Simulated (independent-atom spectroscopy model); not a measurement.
**SrB₆: microprobe k-ratios**

Material: SrB₆, density 3.442 g/cm³ (from a cell in the Crystallography Open Database). k-ratios are calculated against notional pure-element standards by Monte Carlo with 8000 tracks; absorption is included, secondary fluorescence is not, and H to Be give no line. Absorption of lines under 1 keV comes from tables that are poor there, so their k-ratios are uncertain by tens of per cent; lines near an edge of the matrix are ill-defined too.

Beam 25 keV at normal incidence, take-off angle 52.5°.

```
 line  mass share (%)  k-ratio  k / mass fraction  escaping fraction  mean depth (nm)
Sr Lα            57.5    0.569               0.99               0.74             1300
 B Kα            42.5    0.143               0.34               0.04             1400
```

Run: 1.1 s of CPU time on 1 thread of Intel(R) Xeon(R) Processor @ 2.60GHz (shared host), peak memory 0.87 GiB. The time includes the standards where they had not yet been cached.
